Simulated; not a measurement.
A: SnSe (rock salt), a = 5.9497 Å, b = 5.9497 Å, c = 5.9497 Å, α = 90.00°, β = 90.00°, γ = 90.00°
B: hypothetical Co (simple cubic), a = b = c = 2.294 Å, α = β = γ = 90.00°
C: Ga(MoS₂)₄ (space group F-43m), a = 9.6651 Å, b = 9.6651 Å, c = 9.6651 Å, α = 90.00°, β = 90.00°, γ = 90.00°
D: W (space group Pm-3n), a = b = c = 5.0330 Å, α = β = γ = 90.00°

Scan: energy against volume (even scaling of the relaxed cell, symmetry kept). All come from one method, each on a k mesh of its own. All were relaxed with their symmetry unable to fall. Co was placed on the given prototype; in this space group it isn't among the measured cells at hand, so it is a hypothetical phase, unless it forms under other conditions; the measured ambient cells at hand have space group No. 194 or 225. Ga(MoS2)4 is run without spin polarisation. Relaxed Co ends ferromagnetic. Spin-orbit coupling is left out. The relaxation of SnSe began in P3_121 and ended in this group. This is one of several known forms of SnSe; the measured ambient cells at hand have space group No. 62. This is one of several known forms of W; the measured ambient cells at hand have space group No. 229. W is run without spin polarisation. The magnetic order is the one the run started from; other orders were not tried. (This holds for the magnetic or f-shell members.) At some points atoms come closer than 0.75 of their covalent radii's sum; values there are unchecked.

Question: Put the candidates in order of bulk modulus (fitted), lowest first, for PBEsol (plane waves to 420 eV, PAW, scalar-relativistic).

Answer: A (55.7 GPa), C (103 GPa), B (153 GPa), D (316 GPa)

(A scan under strain: stresses follow from slopes of the energy per volume, elastic moduli from its curvatures.)
